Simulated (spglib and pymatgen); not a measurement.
Space group P6₃mc (No. 186); a = b = 4.311 Å, c = 7.089 Å, α = β = 90.00°, γ = 120.00°

| atom | site | symmetry | x | y | z |
|---|---|---|---|---|---|
| In | 2b | 3m. | 0.3333 | 0.6667 | 0.0006 |
| As | 2b | 3m. | 0.3333 | 0.6667 | 0.3749 |

Problem. Expand the sites to the full conventional cell.

Solution. 4 atoms, in fractional coordinates:

```
atom       x       y       z
----  ------  ------  ------
In    0.3333  0.6667  0.0006
In    0.6667  0.3333  0.5006
As    0.3333  0.6667  0.3750
As    0.6667  0.3333  0.8750
```

Structure: Materials Project mp-1007652, relaxed with DFT. (spglib and pymatgen; tolerance 0.01 Å.)
